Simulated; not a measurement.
Monolayer BaS (P-3m1 in the vacuum cell, 4 atoms; Ba with 4 neighbours, S with 4 neighbours) is relaxed with PBE in a plane-wave PAW code. What in-plane lattice and thickness result?

a = 5.263 Å; 3.11 Å between the outermost nuclei.

Band gap: 2.75 eV (indirect). Valence-band maximum: at K. Conduction-band minimum: at Γ. Ionisation potential (Kohn–Sham): 4.13 eV. Electron affinity (Kohn–Sham): 1.39 eV. Electron effective mass, in the valley at Γ: 0.63 mₑ. Hole effective mass, in the valley at K: 1.4 mₑ. Electron effective mass with spin–orbit coupling, in the valley at Γ: 0.63 mₑ. Hole effective mass with spin–orbit coupling, in the valley at K: 1.4 mₑ.

The layer was typed in or built on a layer type; whether it exists free-standing was not checked. The PBE relaxation kept the symmetry of its start; its stability against distortions is not shown here. Spin–orbit coupling is left out wherever it is not named.

Potentials: the later of the program's two PAW sets.
